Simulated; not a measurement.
SiB₂Os₂:
```
CELL_PARAMETERS angstrom
      1.44382    -6.51493     0.00000
      1.44382     6.51493     0.00000
      0.00000     0.00000     2.79281
ATOMIC_POSITIONS crystal
  Si 0.00000 0.00000 0.00000
  Os 0.36755 0.63245 0.50000
  Os 0.63245 0.36755 0.50000
  B  0.21225 0.78775 0.00000
  B  0.78775 0.21225 0.00000
```

Relaxed with r²SCAN. Special points in fractions of this cell's reciprocal vectors: Γ (0.000, 0.000, 0.000); Y (-0.500, 0.500, 0.000); C0 (-0.262, 0.738, 0.000); Σ0 (0.262, 0.262, 0.000); Z (0.000, 0.000, 0.500); A0 (0.262, 0.262, 0.500); E0 (-0.262, 0.738, 0.500); T (-0.500, 0.500, 0.500); S (0.000, 0.500, 0.000); R (0.000, 0.500, 0.500).

**Question.** List the band energies nearest the Fermi level at these points for the unnamed program at the r²SCAN level (PAW).

**Answer.** In eV from the Fermi level; about four levels below and three above (degenerate sets whole), none deeper than 8.9 eV; points with the same levels are listed once.

| k | below | above |
|---|---|---|
| Γ | -1.27 -0.48 -0.41 -0.32 | 1.13 1.67 3.62 |
| Y | -0.92 -0.53 -0.35 -0.29 | 3.20 4.92 5.11 |
| C0 | -3.44 -3.43 -1.55 -1.27 | 0.15 1.41 2.55 |
| Z | -1.63 -1.34 -0.52 -0.06 | 1.62 2.19 3.04 |
| A0 | -2.90 -2.16 -1.99 -1.88 | 0.34 1.69 1.79 |
| T | -4.43 -3.81 -2.08 -0.77 | 0.66 1.04 1.26 |
| S | -3.48 -3.41 -1.58 -1.22 | 0.13 1.49 2.55 |
| R | -2.78 -1.33 -0.81 -0.22 | 1.70 1.73 1.91 |

Space group Cmmm. The start of the workflow was typed in or built on a structure type; neither database checked (COD, Materials Project) lists it. Whether it is the stable phase at ambient conditions was not checked. Symmetry was held in the r²SCAN relaxation; its stability against distortions is not shown here. No spin polarisation was allowed. Its formation energy is positive at this level, so the cell may be metastable or incomplete. Spin–orbit coupling is left out wherever it is not named.

Potentials: the later of the program's two PAW sets.
